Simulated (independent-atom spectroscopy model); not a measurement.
Microprobe k-ratios of YbSn₂Pd

Material: YbSn₂Pd, density 9.479 g/cm³ (from a cell in the Crystallography Open Database). k-ratios are calculated against notional pure-element standards by Monte Carlo with 8000 tracks; absorption is included, secondary fluorescence is not, and H to Be give no line.

Beam 15 keV at normal incidence, take-off angle 52.5°.

```
 line  mass share (%)  k-ratio  k / mass fraction  escaping fraction  mean depth (nm)
Yb Lα            33.5    0.309               0.92               0.96              120
Sn Lα            45.9    0.425               0.93               0.84              170
Pd Lα            20.6    0.194               0.94               0.81              180
```

Run: 0.46 s of CPU time on 1 thread of Intel(R) Xeon(R) Processor @ 2.60GHz (shared host), peak memory 0.87 GiB. The time includes the standards where they had not yet been cached.
